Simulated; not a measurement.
CdGeAs2 (chalcopyrite)

```xyz
8
Lattice="-2.9906 2.9906 5.6492 2.9906 -2.9906 5.6492 2.9906 2.9906 -5.6492" Properties=species:S:1:pos:R:3 pbc="T T T"
Cd     0.0000     2.9906     2.8246
Cd     0.0000     0.0000     0.0000
Ge     2.9906     0.0000     2.8246
Ge     0.0000     0.0000     5.6492
As     1.4953     1.6669    -1.4123
As     1.4953     1.3238     4.2369
As     4.3144     1.4953     1.4123
As    -1.3238     1.4953     7.0614
```

The slice is a (001) plane (indices of the conventional cell) through the point (0.000, 0.000, 0.000) (fractional), spanned by u = [101] and v = [011] in vectors of this cell: u (5.98 Å) and v (5.98 Å, at 90° to u). It covers one period; positions are fractions (u, v).

Level of theory: r2SCAN (plane waves to 500 eV, PAW, scalar-relativistic). k mesh 8×8×8. Near the nuclei the fields are pseudised (PAW); where an atom keeps semicore shells as valence, they peak there. CdGeAs2 was relaxed with its symmetry unable to fall. Relaxed CdGeAs2 has the space group of a phase filed in the COD or a table of measured cells, and wasn't matched to it further.

### Question
Around which element is the density of the lowest conduction band (whole band as if filled, smooth part) largest on this plane?

### Answer
Ge. Mean over a disc round each atom, of radius 0.45 times the shortest bond: Ge 0.038, Cd 0.005 e/Å³.

### Question
Predict the map of the density of the lowest conduction band (whole band as if filled, smooth part) on the slice.

### Answer
```tsv
v \ u	0.00	0.12	0.25	0.38	0.50	0.62	0.75	0.88
0.88	0.004	0.006	0.008	0.007	0.004	0.004	0.004	0.006
0.75	0.004	0.004	0.009	0.010	0.006	0.003	0.009	0.008
0.62	0.004	0.004	0.003	0.021	0.047	0.021	0.010	0.007
0.50	0.003	0.004	0.006	0.047	0.022	0.047	0.006	0.004
0.38	0.004	0.007	0.010	0.021	0.047	0.021	0.003	0.004
0.25	0.004	0.008	0.009	0.003	0.006	0.010	0.009	0.004
0.12	0.004	0.006	0.004	0.004	0.004	0.007	0.008	0.006
0.00	0.013	0.004	0.004	0.004	0.003	0.004	0.004	0.004
```

Values: density of the lowest conduction band (whole band as if filled, smooth part) in e/Å³.
